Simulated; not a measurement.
With PBE (plane waves, PAW), SiBi₂O₅ in the orthorhombic phase (Cmcm; Pearson symbol oS32) relaxes to a = 15.322 Å, b = 5.554 Å, c = 5.358 Å. Si has 4 nearest neighbours from 1.62 Å (tetrahedral); O on 8e has 4 nearest neighbours from 2.22 Å (tetrahedral). Against the elements it lies at -1.79 eV/atom, with no fitted shifts.

It is gapped at this level: 2.76 eV (smallest direct gap 2.78 eV). Electrons at the band edge weigh 0.33, 0.33, 1.8 mₑ (principal values). The hole mass is 0.70, 2.2, 3.9 mₑ (principal values).

The bulk modulus is 91.4 GPa.

The start of the workflow was typed in or built on a structure type; neither database checked (COD, Materials Project) lists it. Whether it is the stable phase at ambient conditions was not checked. The cell was relaxed with PBE under the symmetry of its start; its stability against distortions is not shown here. The references are the lowest solids computed at this level, not always the standard phases (solids in place of the gases). Scalar-relativistic: spin–orbit coupling is off unless named, which matters more the heavier the elements.

Potentials: the earlier of the program's two PAW sets.
